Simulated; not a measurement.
**TaMo₂: a bulk modulus from differences**

It was reached by relaxing an invented guess, and it needn't be the stable form of this composition.

All numbers below come from DFT PBE, scalar-relativistic, plane waves, PAW. Plane waves to 420 eV, a 16×16×16 mesh through Γ for the 3-atom cell and 0.10 eV Gaussian smearing; no spin polarisation.

```yaml
crystal:
  lattice:
    - [-1.60064, 1.60064, 4.83026]
    - [1.60064, -1.60064, 4.83026]
    - [1.60064, 1.60064, -4.83026]
  atoms:
    - { symbol: Ta, position: [0.00000, 0.00000, 0.00000] }
    - { symbol: Mo, position: [0.67053, 0.67053, 0.00000] }
    - { symbol: Mo, position: [0.32947, 0.32947, 0.00000] }
```

The cell was set to several volumes, with shape and atoms relaxed at each where symmetry leaves them free. Pressure is positive in compression, and energies count from the lowest row. No row has a gap on its mesh.

```csv
row,V (Å³/atom),P (GPa),ΔE (meV/atom)
1,14.520,40.01,222.7
2,15.015,27.64,118.7
3,15.510,?,?
4,16.005,7.86,11.9
5,16.500,0.00,0.0
6,16.995,-6.73,10.7
7,17.490,-12.47,40.7
8,18.150,-18.84,105.8
```

Problem. Find B = −V·ΔP/ΔV from rows 4 and 6 and from rows 1 and 2, and from the two its slope B′ and its value B0 at zero pressure.

Solution. Rows 4 and 6 give −(16.005 + 16.995)/2 × (-6.73 − (7.86))/(16.995 − 16.005) = 243.2 GPa at a mean pressure of 0.56 GPa. Rows 1 and 2 give −(14.520 + 15.015)/2 × (27.64 − (40.01))/(15.015 − 14.520) = 369.0 GPa at a mean pressure of 33.83 GPa. So B′ = (369.0 − 243.2)/(33.83 − (0.56)) = 3.78 and B0 = 243.2 − 3.78 × (0.56) = 241.1 GPa. A third-order Birch–Murnaghan fit to all the energies gives B0 = 241.8 GPa and B′ = 4.1.

Problem. Estimate the pressure and energy of row 3.

Solution. From row 5, V0 = 16.500 × (1 + (0.00)/241.1) = 16.500 Å³/atom. Murnaghan's form P = (B0/B′)·[(V0/V)^B′ − 1] gives (241.1/3.78) × [(16.500/15.510)^3.78 − 1] = 16.81 GPa; the computed pressure is 17.01 GPa, so the estimate is off by -0.20 GPa. The work of compression from row 4, with the mean of the two pressures, gives ΔE = 11.9 + (16.81 + 7.86)/2 × (16.005 − 15.510)/160.2 × 1000 = 50.0 meV/atom (1 eV/Å³ = 160.2 GPa); the computed value is 50.0 meV/atom.

Spin–orbit coupling, which can matter for Ta, is left out. All volumes keep the k mesh of the relaxed cell. A later test with randomly moved atoms came back to the same energy, though modes that don't fit the test's cell weren't probed.

Wall times with 3 atoms in the input, where recorded: PBE cell relaxation (2 runs), 30 to 91 s each; PBE fixed-volume relaxation (7 runs), 74 to 99 s each. They ran on one thread of Arm Neoverse V2. Launch command: `dft run input.yaml --threads 1 --pin off --max-ram 2560MiB --backend cpu --events-out ev --progress --plain --runs-dir out`. This isn't a like-for-like benchmark. The hosts were shared, and the program was a development build.
